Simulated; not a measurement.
Relaxed Mg$_{3}$Sb$_{2}$ (A-La2O3 type, space group P-3m1):

```
CELL_PARAMETERS angstrom
      4.55082     0.00000     0.00000
     -2.27541     3.94112     0.00000
      0.00000     0.00000     7.18056
ATOMIC_POSITIONS crystal
  Sb 0.33333 0.66667 0.22416
  Sb 0.66667 0.33333 0.77584
  Mg 0.00000 0.00000 0.00000
  Mg 0.33333 0.66667 0.63261
  Mg 0.66667 0.33333 0.36739
```

Scan: atom 1 (Sb, nearest neighbour Mg at 2.822 Å; its periodic images, 4.6 Å or more away, move with it) is displaced along Cartesian [111], direction (0.577, 0.577, 0.577) in Cartesian axes, by s. The other atoms stay.

The numbers are results of PBEsol (plane waves to 420 eV, PAW, scalar-relativistic), not measurements. k mesh 10×10×6 (Γ-centred), Fermi-Dirac smearing 0.05 eV. Energies are smeared free energies. Stress and pressure are positive under compression. Mg3Sb2 was relaxed with its symmetry unable to fall. Spin-orbit coupling is left out, though Sb is heavy. The zero of ΔE is the undisplaced structure.

```
s (Å)   ΔE (meV/cell)     P (GPa)
------  -------------  ----------
-0.280          162.3  (withheld)
-0.224     (withheld)        0.07
-0.168           59.4       -0.03
-0.112           26.7       -0.07
-0.056            6.7       -0.06
0.000             0.0        0.00
0.056             6.9        0.12
0.112            27.9        0.28
0.168            63.4        0.50
0.224      (withheld)        0.77
0.280           179.9  (withheld)
```

**Question.** Complete the blanks.

**Answer.** 
- -0.280, P (GPa): 0.22
- -0.224, ΔE (meV/cell): 104.7
- 0.224, ΔE (meV/cell): 113.9
- 0.280, P (GPa): 1.08

(A displaced cell: forces are minus the slopes of the energy, force constants its curvatures, and phonons follow from these.)
